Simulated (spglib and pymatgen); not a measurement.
**AlCl3 in C2/m**

Space group C2/m (No. 12); a = 5.956 Å, b = 10.311 Å, c = 6.292 Å, α = 90.00°, β = 107.74°, γ = 90.00°

```
atom  site  symmetry       x       y       z
----  ----  --------  ------  ------  ------
Al      4g         2  0.0000  0.1666  0.0000
Cl      4i         m  0.2112  0.0000  0.2215
Cl      8j         1  0.2506  0.3203  0.2206
```

### Question
List all atoms of the conventional cell.

### Answer
16 atoms, in fractional coordinates:

```json
[
 {"atom": "Al", "x": "0.0000", "y": "0.1667", "z": "0.0000"},
 {"atom": "Al", "x": "0.0000", "y": "0.8333", "z": "0.0000"},
 {"atom": "Al", "x": "0.5000", "y": "0.3333", "z": "0.0000"},
 {"atom": "Al", "x": "0.5000", "y": "0.6667", "z": "0.0000"},
 {"atom": "Cl", "x": "0.2112", "y": "0.0000", "z": "0.2215"},
 {"atom": "Cl", "x": "0.2888", "y": "0.5000", "z": "0.7785"},
 {"atom": "Cl", "x": "0.7112", "y": "0.5000", "z": "0.2215"},
 {"atom": "Cl", "x": "0.7888", "y": "0.0000", "z": "0.7785"},
 {"atom": "Cl", "x": "0.2494", "y": "0.1797", "z": "0.7794"},
 {"atom": "Cl", "x": "0.2494", "y": "0.8203", "z": "0.7794"},
 {"atom": "Cl", "x": "0.2506", "y": "0.3203", "z": "0.2206"},
 {"atom": "Cl", "x": "0.2506", "y": "0.6797", "z": "0.2206"},
 {"atom": "Cl", "x": "0.7494", "y": "0.3203", "z": "0.7794"},
 {"atom": "Cl", "x": "0.7494", "y": "0.6797", "z": "0.7794"},
 {"atom": "Cl", "x": "0.7506", "y": "0.1797", "z": "0.2206"},
 {"atom": "Cl", "x": "0.7506", "y": "0.8203", "z": "0.2206"}
]
```

The structure is the DFT-relaxed one (GGA, GGA+U or r2SCAN) of Materials Project entry mp-25469. (spglib and pymatgen; tolerance 0.01 Å.)
